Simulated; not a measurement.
Ge2Pd: balancing the decomposition

Level of theory: DFT PBE, scalar-relativistic, plane waves, PAW. All cells share a 420 eV cutoff and Γ-centred k meshes spaced at most about 0.3 Å⁻¹ (about 0.25 or finer for metals, 2π included). No spin polarisation.

Energies over the elements count from the elements' standard structures at the same level, with no fitted energy shifts.

Temperature and zero-point effects are left out.

A trial sheet of Ge2Pd (reached from: SiNi2 type; relaxed: layer group p-3m1 (No. 72), a = 4.228 Å, b = 4.228 Å, γ = 120.0°, thickness 1.43 Å between the outermost nuclei) has a formation energy of 0.168 eV/atom. At its composition the lowest mixture among the elements and 5 reference phases computed alike (others may be missing) consists of these:

```
      phase             source  ΔE_f (eV/atom)
 Ge (solid)            element          -0.003
GePd (Pnma)  Materials Project          -0.456
```

The lowest database cell of Ge (-0.003) lies slightly below the reference, hence the non-zero entry.

Question: Write the balanced decomposition and find its energy per atom, per formula unit and per mole of formula units.

Answer: Balancing Ge and Pd gives Ge2Pd → Ge + GePd. The left side holds 3 atoms, and the products take 1/3 (Ge) and 2/3 (GePd) of them. The mixture therefore lies at 1/3 × (-0.003) + 2/3 × (-0.456) = -0.305 eV/atom. The reaction energy is -0.305 − (0.168) = -0.473 eV/atom. Times 3 atoms that is -1.419 eV per Ge2Pd, and times 96.485 it is -137 kJ per mole of Ge2Pd. Decomposition is downhill, so the trial structure is unstable against this mixture. The rivals are bulk phases, so the margin includes the cost of making a free sheet.
